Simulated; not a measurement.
## Na2P3, settings compared

The command:

```bash
dft run input.yaml --threads 1 --pin off --max-ram 2560MiB --backend cpu --events-out ev --progress --plain --runs-dir out
```

The input file (plane waves):

```yaml
crystal:
  lattice:
    - [-4.375923, 0.0, 4.141592]
    - [4.375923, 0.0, 4.141592]
    - [0.0, 6.581876, 4.141592]
  atoms:
    - { symbol: Na, position: [0.75, 0.25, 0.5] }
    - { symbol: Na, position: [0.25, 0.75, 0.5] }
    - { symbol: P, position: [0.1246, 0.1246, 0.1424] }
    - { symbol: P, position: [0.267, 0.267, 0.8576] }
    - { symbol: P, position: [0.8754, 0.8754, 0.8576] }
    - { symbol: P, position: [0.733, 0.733, 0.1424] }
    - { symbol: P, position: [0.8565, 0.8565, 0.287] }
    - { symbol: P, position: [0.1435, 0.1435, 0.713] }
    - { symbol: Na, position: [0.71227, 0.28773, 0.0] }
    - { symbol: Na, position: [0.28773, 0.71227, 0.0] }
  symmetry: { tolerance: 0.0003 }
kpoints:
  mp_grid: { grid: [4, 4, 4], shift: [0, 0, 0] }
magnetization:
  spin_polarized: false
scf:
  occupations: { method: cold, width: 0.0186 }
hamiltonian:
  pseudopotentials: { kind: paw }
  xc: pbe
basis:
  ecutwfc: 420
output:
  forces: true
  stress: true
  eigenvalues: true
```

Origin of the cell: a known structure type with other elements, at an estimated volume, so it need not be a known compound.

Output of this run (shortened):

```
Pseudopotentials: kind: paw
Pseudopotential: Na, paw, valence charge 9, recommended cutoff 420 eV (normal), Na.paw
Pseudopotential: P, paw, valence charge 5, recommended cutoff 420 eV (normal), P.paw
Functional definition: PBE
  exchange = pbe_x(kappa = kappa, mu = beta*pi^2/3)
  correlation = pbe_c(beta = beta)
Crystal: 10 atoms, lattice volume = 238.570 Å³
Basis set: ecut = 420 eV, 4631 PW (Γ), exchange–correlation on 90×90×108 points (8 copies of the dense FFT grid, shifted against one another)
Bands: 43, of which v1, the nominal top of the filled ones, is band 33 counted from 1 (32 counted from 0)
Symmetry: 8 space group operations
Space group: Fmmm (ITA 69), of the structure as read, at distance tolerance 1.9e-3 Å
k-points: 18 of 64
[… 4 lines left out …]
Initial density: superposition of atomic densities (neutral atoms: chi_scale 0, normalization atom), corrected by the library's trained network
Functional: x = pbe(κ = 0.804, μ = 0.219515), c = pbe(β = 0.066725)
SCF iter   1: F=—  HF=-10477.475711 eV  Δρ=3.91e-3  dr2=5.32e-2  defer=4
SCF iter   2: F=—  HF=-10477.465568 eV  S|Δr|=    0.00e0  Δρ=2.13e-3  dr2=1.64e-2  defer=64
SCF iter   3: F=—  HF=-10477.469783 eV  S|Δr|=    0.00e0  Δρ=1.24e-3  dr2=1.39e-2  defer=46
SCF iter   4: F=—  HF=-10477.466123 eV  S|Δr|=    0.00e0  Δρ=1.93e-4  dr2=9.53e-5  defer=63
SCF iter   5: F=—  HF=-10477.466110 eV  S|Δr|=    0.00e0  Δρ=1.15e-4  dr2=2.63e-5  defer=63
SCF iter   6: F=—  HF=-10477.466100 eV  S|Δr|=    0.00e0  Δρ=1.79e-5  dr2=1.17e-6  defer=63
SCF iter   7: F=—  HF=-10477.466101 eV  S|Δr|=    0.00e0  Δρ=7.95e-6  dr2=3.99e-7  defer=63
SCF iter   8: F=-10477.466101 eV  HF=-10477.466101 eV  S|Δr|=    0.00e0  Δρ=1.68e-6  dr2=8.67e-9
SCF 1 converged in 8 iterations: F = -10477.466101 eV  dr2 = 8.67e-9
SCF converged after 8 iterations
Stability not checked: this state was not tested for a lower state beside it, because cold or Methfessel-Paxton smearing, or corrected tetrahedra, fill the levels in a way that the test cannot read (fill_not_monotonic; […]
Free energy (F): -10477.466101 eV
Harris-Foulkes:  -10477.466101 eV  (|F-HF|=9.91e-9)
Internal energy: -10477.465948 eV  (E = F + TS)
E sigma→0 (E₀):  -10477.466050 eV
Entropy (-TS):   -0.000152 eV (-0.015 meV/atom)
Fermi energy:    4.791827 eV
--- Per-component energies (eV) ---
  E_band       = -928.156997
  E_kinetic    = 942.614126
  E_local      = -6307.776820  (includes V_loc(G=0)·N_el)
  E_nonlocal   = 672.725323
  E_hartree    = 2276.051649
  E_xc         = -537.734465
  E_vxc        = -581.030484  (∫ρ·V_xc dr)
  E_paw        = -4471.311097  (= ΣΔE_a)
  E_vpaw       = -206.793019  (= ΣTr[D̂ρ^β])
  E_aug_tail   = -0.000113  (compensation charges beyond the density's cutoff)
  E_ewald      = -3052.034551
  E_smearing   = -0.000152  (= −TS)
  Σ components = -10477.466101   (vs F -10477.466101, Δ=0.00e0)
--- Forces (eV/Å), atoms counted from 1 ---
  atom   1  Na     0.000000     0.000000     0.000000
[… 4 lines left out …]
  atom   6  P      0.000000     3.932462    -6.572167
  atom   7  P     -0.000000     7.649978     0.000000
  atom   8  P      0.000000    -7.649978    -0.000000
  atom   9  Na     0.072961     0.000000    -0.000000
  atom  10  Na    -0.072961    -0.000000     0.000000
  max |Σ_I F_I| component: 1.39e-17 eV/Å
--- Stress (GPa, compression-positive) ---
       -2.224832       0.000000      -0.000000
        0.000000      27.492727      -0.000000
       -0.000000      -0.000000      25.247008
  P = ⅓ Tr σ = 16.8383 GPa (168.383 kbar)
```

The same input was run again with these changes:

1. `total_charge` default → 1
2. `scf.occupations.width` 0.0186 → 0.2; `accuracy` default → medium
3. `accuracy` default → high
4. `kpoints.mp_grid.grid` [4, 4, 4] → [4, 3, 5]; `scf.max_iter` default → 60

```csv
run,end,SCF iterations,P (GPa),max force component (eV/Å),gap on mesh (eV),moment (μB),ΔE(σ→0) (meV/atom)
base,converged,8,16.84,7.650,–,–,0
1,converged,10,–,7.815,–,–,–
2,converged,9,16.84,7.654,–,–,-0.17
3,converged,10,16.84,7.650,–,–,0.00
4,converged,7,16.84,7.650,0.19,–,0.05
```

Energies are compared only where functional, datasets, charge and starting cell are the same.

Caveats of the base run: the given cell is far from equilibrium, with atoms too close or a volume far off.

Run 1: charged cell with a uniform background, whose pressure depends on convention; no moments, though an odd count or open d shells may carry them.
Run 2: wide smearing.
Run 4: the k mesh keeps only part of the crystal's symmetry.

Time of the base run: 14 s on 1 thread of Arm Neoverse V1, with other jobs on the host, peak memory 0.49 GiB, from the program's own first density.
